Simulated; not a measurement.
ZnO:
```cif
data_O4Zn4
_chemical_formula_sum 'Zn4 O4'
_space_group_name_H-M_alt 'Fm-3m'
_space_group_IT_number 225
_space_group_name_Hall '-F 4 2 3'
_cell_length_a 4.26493
_cell_length_b 4.26493
_cell_length_c 4.26493
_cell_angle_alpha 90.000
_cell_angle_beta 90.000
_cell_angle_gamma 90.000
loop_
_atom_site_label
_atom_site_type_symbol
_atom_site_symmetry_multiplicity
_atom_site_Wyckoff_symbol
_atom_site_fract_x
_atom_site_fract_y
_atom_site_fract_z
_atom_site_occupancy
Zn1 Zn 4 b 0.50000 0.50000 0.50000 1
O1 O 4 a 0.00000 0.00000 0.00000 1
```
(The calculation used a cell of 2 atoms; values per cell refer to that cell.)

Relaxed with PBEsol.

Problem. Decompose the optical modes at the zone centre into irreducible representations, and say which are infrared and Raman allowed.

Solution. Point group m-3m: Γ_opt = T1u. Infrared: T1u. Raman: none.

Problem. Assign frequencies (DFPT, plane-wave PAW PBEsol; without the LO–TO term).

Solution. T1u 232 cm⁻¹.

This is a known high-pressure phase of the composition, computed here at zero pressure and temperature. The cell was relaxed with PBEsol under the symmetry of its start; phonons on a q-mesh show no instability.

Potentials: the later of the program's two PAW sets.
